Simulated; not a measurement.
# Is this ZrTi₃C₄ stable against decomposition?

The calculation used an electronic-structure code, DFT PBE, scalar-relativistic, plane waves, PAW. All cells share a 420 eV cutoff and Γ-centred k meshes spaced at most about 0.3 Å⁻¹ (about 0.25 or finer for metals, 2π included). No spin polarisation.

Energies over the elements count from the elements' standard structures at the same level, with no fitted energy shifts.

Temperature and zero-point effects are left out. The reference form of C is held partly by dispersion forces, which this level lacks.

The competitors are the elements and 10 reference phases of this chemical system (from databases or known types, among them Ti2C, Ti3C2, Ti8C5, TiC, Zr10C9, ZrC, ZrTi, ZrTi2), relaxed at the same level; other known phases may be missing.

The candidate was reached from: Zr and Ti ordered on rock salt sites.

```xyz
8
Lattice="4.4441 0.0000 0.0000 0.0000 4.4441 0.0000 0.0000 0.0000 4.4441" Properties=species:S:1:pos:R:3 pbc="T T T"
Zr    2.2220    2.2220    2.2220
Ti    0.0000    0.0000    2.2220
Ti    2.2220    0.0000    0.0000
Ti    0.0000    2.2220    0.0000
C     2.2220    2.2220    0.0000
C     0.0000    2.2220    2.2220
C     2.2220    0.0000    2.2220
C     0.0000    0.0000    0.0000
```

Q: Where does it stand against these competitors?

A: Not stable. Its formation energy is -0.761 eV/atom. The lowest competing mixture at this composition is this:

```
phase      space group         source  share of atoms  ΔE_f (eV/atom)
  TiC  Fm-3m (No. 225)  textbook type          0.7500          -0.831
  ZrC  Fm-3m (No. 225)  textbook type          0.2500          -0.858
```

The mixture lies at -0.838 eV/atom, and the candidate lies 77 meV/atom above it (76 meV/atom from unrounded values). The candidate matches no cell in the subsets of the Crystallography Open Database and the Materials Project at hand. It is metastable at best. Checks: no imaginary mode at Γ (other wave vectors untested).
